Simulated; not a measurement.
La$_{2}$B in space group R-3m (No. 166; La on 6c, B on 3a), plane-wave PAW PBEsol, all energies at zero smearing, with the estimated change up to a 700 eV cutoff added, with one set of potentials and settings (totals compare only within such a set). Cell of 3 atoms (2 La, 1 B): -12475.107 eV.

```
element                reference phase  E (eV/atom)
-------  -----------------------------  -----------
La       P6_3/mmc, 4 atoms in the cell   -6161.4715
B           R-3m, 12 atoms in the cell    -152.6704
```

Formation energy per atom, worked out: (-12475.107 − 2×(-6161.4715) − 1×(-152.6704))/3 = 0.169 eV/atom (16 kJ per mol of atoms), at 0 K, without zero-point energy or fitted corrections.

The start of the workflow was typed in or built on a structure type; neither database checked (COD, Materials Project) lists it. Its standing as an ambient phase is unchecked. Symmetry was held in the PBEsol relaxation; its stability against distortions is not shown here. Its formation energy is positive at this level, so the cell may be metastable or incomplete. The references are the lowest solids computed at this level, not always the standard phases. Scalar-relativistic: spin–orbit coupling is off unless named, which matters more the heavier the elements.

Potentials: the earlier of the program's two PAW sets. The files were generated under PBE; for other functionals the program regenerates the frozen cores, and for LDA and PBEsol the local potential too.
